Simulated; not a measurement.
The cell whose phonons are given is a generated cell of TiAu: the first start was made by placing the elements on the sites of a structure type, and the end was not matched to a known phase here, so it may be hypothetical.

Phonons of a relaxed structure of TiAu by density-functional perturbation theory (low response-accuracy setting, no LO–TO term) at Γ and zone-boundary points with q components 0 or ½ of the primitive reciprocal vectors. Level of theory: PBEsol (plane waves to 420 eV, PAW, scalar-relativistic). Γ-centred k-mesh 10×10×4, Fermi–Dirac smearing 0.05 eV. The values are rounded to 5 cm⁻¹; in metals and narrow-gap cells they move by 10 % and more with mesh and smearing.

```
TiAu
1.0
    4.18715     0.00000     0.00000
   -2.09358     3.62618     0.00000
    0.00000     0.00000    10.48750
Ti Au
4 4
Cartesian
  0.00000   0.00000   9.73328
  0.00000   0.00000   4.48953
  0.00000   2.41745   2.63264
  2.09358   1.20873   7.87639
  0.00000   0.00000   1.84702
  0.00000   0.00000   7.09077
  0.00000   2.41745   5.44451
  2.09358   1.20873   0.20076
```

Space group P6₃mc (No. 186).

```
q                                                                                       wavenumbers (cm⁻¹; i marks imaginary)
-----------  ----------------------------------------------------------------------------------------------------------------
Γ                           0 (×3), 40 (×2), 55 (×2), 70 (×2), 75, 110, 130, 140, 165, 195 (×2), 200 (×2), 250 (×4), 260, 275
M (½, 0, 0)    30i, 35, 40, 45, 50, 65 (×2), 75, 80, 90, 105, 110, 155, 160, 190 (×2), 200, 210, 220 (×2), 240 (×2), 275, 280
A (0, 0, ½)                                       25 (×4), 55 (×2), 65 (×4), 120 (×2), 155 (×2), 195 (×4), 250 (×4), 265 (×2)
L (½, 0, ½)  0 (×2), 40 (×2), 60 (×2), 75 (×2), 85 (×2), 105 (×2), 155 (×2), 190 (×2), 205 (×2), 220 (×2), 240 (×2), 275 (×2)
```

What do these wavenumbers say about the structure?

Weak imaginary modes at M (½, 0, 0) (30i cm⁻¹); so soft a mode may come from the coarse k-mesh, and no lower structure confirms it here.

The phonons were computed without spin polarisation, so they don't show whether a magnetic state would lie lower or change the soft mode.
